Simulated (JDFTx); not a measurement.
An input for JDFTx (a modified build) (LiAl(111), linear PCM (GLSSA13), water, 2 M NaCl; bohr, hartree) and the course of its log:

```
lattice \
  8.4540982072 4.2270491131 0.0000000000 \
  0.0000000000 7.3214638125 0.0000000000 \
  0.0000000000 0.0000000000 49.1328792403
coords-type Lattice
ion Al 0.6666666667 0.6666666667 -0.1933360000 0
ion Al 0.6666666667 0.6666666667 -0.0878070650 0
ion Al 0.3333333333 0.3333333333 -0.0526842390 0
ion Al 0.3333333333 0.3333333333 0.0526842390 0
ion Al 0.0000000000 0.0000000000 0.0878070650 0
ion Al 0.0000000000 0.0000000000 0.1933360000 0
ion Li 0.3333333333 0.3333333333 -0.1583402849 0
ion Li 0.0000000000 0.0000000000 -0.1229298910 0
ion Li 0.0000000000 0.0000000000 -0.0175614130 0
ion Li 0.6666666667 0.6666666667 0.0175614130 0
ion Li 0.6666666667 0.6666666667 0.1229298910 0
ion Li 0.3333333333 0.3333333333 0.1583402849 0
ion-species pseudo/al_pbe_v1.upf
ion-species pseudo/li_pbe_v1.4.upf
elec-cutoff 20 100
elec-ex-corr gga-PBE
coulomb-interaction Slab 001
coulomb-truncation-embed 0 0 0
kpoint-folding 6 6 1
elec-smearing Fermi 0.01
elec-n-bands 33
target-mu -0.190729
electronic-scf nIterations 100 energyDiffThreshold 1e-07
fluid LinearPCM
pcm-variant GLSSA13
fluid-solvent H2O
fluid-cation Na+ 2
fluid-anion Cl- 2
fluid-minimize nIterations 400 knormThreshold 1e-12
wavefunction read f0.wfns
elec-initial-eigenvals f0.eigenvals
elec-initial-fillings read f0.fillings
fluid-initial-state f0.fluidState
dump-name f0_u4.$VAR
dump End State Ecomponents EigStats BandEigs Forces ElecDensity IonicPositions Fillings Kpoints Dtot FluidDebug BoundCharge FluidDensity
```

```
[one cycle in 5 is shown, and the last three; fluid-solver lines are left out]
	FillingsUpdate:  mu: -0.190729000  nElectrons: 31.535197
SCF: Cycle:  0   G: -45.881618830573878   dG: +3.253e+00   |Residual|: 1.311e-01   |deigs|: 7.294e-06
	FillingsUpdate:  mu: -0.190729000  nElectrons: 35.291354
SCF: Cycle:  5   G: -49.117391016478379   dG: -3.677e-02   |Residual|: 1.420e-02   |deigs|: 2.194e-03
	FillingsUpdate:  mu: -0.190729000  nElectrons: 35.366415
SCF: Cycle: 10   G: -49.143012414904192   dG: -1.482e-02   |Residual|: 4.391e-03   |deigs|: 2.671e-03
	FillingsUpdate:  mu: -0.190729000  nElectrons: 34.299187
SCF: Cycle: 15   G: -49.074145321688142   dG: -3.755e-01   |Residual|: 2.661e-02   |deigs|: 7.766e-03
	FillingsUpdate:  mu: -0.190729000  nElectrons: 36.329910
SCF: Cycle: 20   G: -48.990920513121544   dG: -1.323e-01   |Residual|: 2.908e-02   |deigs|: 2.375e-03
	FillingsUpdate:  mu: -0.190729000  nElectrons: 36.180276
SCF: Cycle: 25   G: -49.034687183186634   dG: -7.183e-02   |Residual|: 2.728e-02   |deigs|: 2.172e-03
	FillingsUpdate:  mu: -0.190729000  nElectrons: 35.036180
SCF: Cycle: 30   G: -49.131868672879534   dG: +7.642e-03   |Residual|: 9.534e-03   |deigs|: 1.680e-03
	FillingsUpdate:  mu: -0.190729000  nElectrons: 35.214349
SCF: Cycle: 35   G: -49.145980702835146   dG: -2.172e-02   |Residual|: 5.310e-03   |deigs|: 3.414e-03
	FillingsUpdate:  mu: -0.190729000  nElectrons: 35.139225
SCF: Cycle: 40   G: -49.138113657061972   dG: -2.174e-01   |Residual|: 6.715e-03   |deigs|: 6.171e-03
	FillingsUpdate:  mu: -0.190729000  nElectrons: 33.767447
SCF: Cycle: 45   G: -48.907744561859126   dG: +3.513e-02   |Residual|: 4.274e-02   |deigs|: 7.742e-04
	FillingsUpdate:  mu: -0.190729000  nElectrons: 34.868473
SCF: Cycle: 50   G: -49.127361204764497   dG: -4.637e-02   |Residual|: 1.230e-02   |deigs|: 2.590e-03
	FillingsUpdate:  mu: -0.190729000  nElectrons: 34.796380
SCF: Cycle: 55   G: -49.104695996163557   dG: +1.893e-03   |Residual|: 1.793e-02   |deigs|: 1.176e-03
	FillingsUpdate:  mu: -0.190729000  nElectrons: 33.506484
SCF: Cycle: 60   G: -48.784727679638948   dG: +1.352e-01   |Residual|: 5.167e-02   |deigs|: 3.100e-03
	FillingsUpdate:  mu: -0.190729000  nElectrons: 34.305707
SCF: Cycle: 65   G: -49.020000355265651   dG: -1.679e-02   |Residual|: 3.114e-02   |deigs|: 4.552e-04
	FillingsUpdate:  mu: -0.190729000  nElectrons: 32.069054
SCF: Cycle: 70   G: -47.882923739424676   dG: -7.084e-01   |Residual|: 9.508e-02   |deigs|: 6.944e-03
	FillingsUpdate:  mu: -0.190729000  nElectrons: 34.506563
SCF: Cycle: 75   G: -49.026233109587182   dG: +6.100e-04   |Residual|: 3.121e-02   |deigs|: 7.549e-04
	FillingsUpdate:  mu: -0.190729000  nElectrons: 34.606797
SCF: Cycle: 80   G: -49.089807836598141   dG: +3.387e-03   |Residual|: 2.179e-02   |deigs|: 4.183e-04
	FillingsUpdate:  mu: -0.190729000  nElectrons: 34.328275
SCF: Cycle: 85   G: -49.032846892338092   dG: -1.097e-02   |Residual|: 3.037e-02   |deigs|: 4.145e-04
	FillingsUpdate:  mu: -0.190729000  nElectrons: 34.114246
SCF: Cycle: 90   G: -48.978932238217951   dG: +2.364e-02   |Residual|: 3.651e-02   |deigs|: 9.077e-04
	FillingsUpdate:  mu: -0.190729000  nElectrons: 33.962497
SCF: Cycle: 95   G: -48.923140382827327   dG: -4.065e-01   |Residual|: 4.155e-02   |deigs|: 6.988e-03
	FillingsUpdate:  mu: -0.190729000  nElectrons: 33.557893
SCF: Cycle: 97   G: -48.776190859909391   dG: -1.371e-01   |Residual|: 5.296e-02   |deigs|: 2.515e-03
	FillingsUpdate:  mu: -0.190729000  nElectrons: 33.435236
SCF: Cycle: 98   G: -48.738516278676990   dG: +3.767e-02   |Residual|: 5.602e-02   |deigs|: 8.162e-04
	FillingsUpdate:  mu: -0.190729000  nElectrons: 31.466484
SCF: Cycle: 99   G: -47.499694371407649   dG: +1.239e+00   |Residual|: 1.097e-01   |deigs|: 1.524e-02
SCF: None of the convergence criteria satisfied after 100 iterations.
IonicMinimize: Iter:   0  G: -47.499694371407649  |grad|_K:  0.000e+00
IonicMinimize: Converged (|grad|_K<1.000000e-04).
```

This run gave no converged result. The electronic loop ended without meeting its threshold, so the last energy, electron count and forces aren't results.
